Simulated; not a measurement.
Is this TlSn structure a true minimum?

The cell was found from a structure generator's guess, not taken from experiment.

Theory: DFT PBE, scalar-relativistic, plane waves, PAW. Plane waves to 420 eV, a k mesh through Γ of 10×10×6 on the computed 4-atom cell and Gaussian smearing (0.10 eV); no spin polarisation.

The cell below (4 atoms, space group P4/nmm (No. 129)) is relaxed within its symmetry.

```cif
data_structure
_symmetry_space_group_name_H-M 'P 1'
_symmetry_Int_Tables_number 1
_cell_length_a 3.9074
_cell_length_b 3.9074
_cell_length_c 8.0054
_cell_angle_alpha 90.000
_cell_angle_beta 90.000
_cell_angle_gamma 90.000
_cell_volume 122.22
loop_
_atom_site_label
_atom_site_type_symbol
_atom_site_fract_x
_atom_site_fract_y
_atom_site_fract_z
_atom_site_occupancy
Tl1 Tl 0.00000 0.50000 0.85222 1
Tl2 Tl 0.50000 0.00000 0.14778 1
Sn1 Sn 0.00000 0.50000 0.40183 1
Sn2 Sn 0.50000 0.00000 0.59817 1
```

For the test a repeat of it with 8 atoms (edges 3.91, 7.81, 8.01 Å) was strained at random (σ = 1.5 % a component), the atoms were moved at random (σ = 0.10 Å), and all was relaxed again on a coarse 6×4×4 mesh (in the run’s order of axes) with 0.20 eV smearing, with no symmetry imposed.

Spin–orbit coupling, which can matter for Tl, is left out.

Q: Is the structure stable against such a distortion?

A: It doesn't return. The energy falls by 14 meV/atom on that mesh, the volume changes by 0.0 %, and the end has space group Pmmn (No. 59) at a loose tolerance. Relaxed again on a 10×8×6 mesh with 0.10 eV smearing, the new structure lies 10 meV/atom below the first (mesh in the axes of the run's cell; the cell below is made exact in the group named). Space group Pmmn (No. 59), orthorhombic, a = 3.578 Å, b = 4.349 Å, c = 7.826 Å. Tl is surrounded by 5 Sn at 3.46–3.57 Å and 6 Tl at 3.58–3.60 Å; around Sn lie 4 Sn at 3.22 Å, 5 Tl at 3.46–3.57 Å and 2 Sn at 3.58 Å.

```cif
data_structure
_symmetry_space_group_name_H-M 'P 1'
_symmetry_Int_Tables_number 1
_cell_length_a 3.5777
_cell_length_b 4.3487
_cell_length_c 7.8263
_cell_angle_alpha 90.000
_cell_angle_beta 90.000
_cell_angle_gamma 90.000
_cell_volume 121.76
loop_
_atom_site_label
_atom_site_type_symbol
_atom_site_fract_x
_atom_site_fract_y
_atom_site_fract_z
_atom_site_occupancy
Tl1 Tl 0.50000 0.00000 0.35626 1
Tl2 Tl 0.00000 0.50000 0.64374 1
Sn1 Sn 0.50000 0.00000 0.90000 1
Sn2 Sn 0.00000 0.50000 0.10000 1
```

Wall time of the runs, where recorded: PBE single point (8 atoms), 26 s; PBE cell relaxation (3 runs, 4 to 8 atoms), 61 s to 16 min each. They ran on one thread of Intel Xeon at 2.7 GHz. Launch command: `dft run input.yaml --threads 1 --pin off --max-ram 2560MiB --backend cpu --events-out ev --progress --plain --runs-dir out`. Each time covers all that its run computed. The hosts were shared, so the times are rough. The program was a development build.
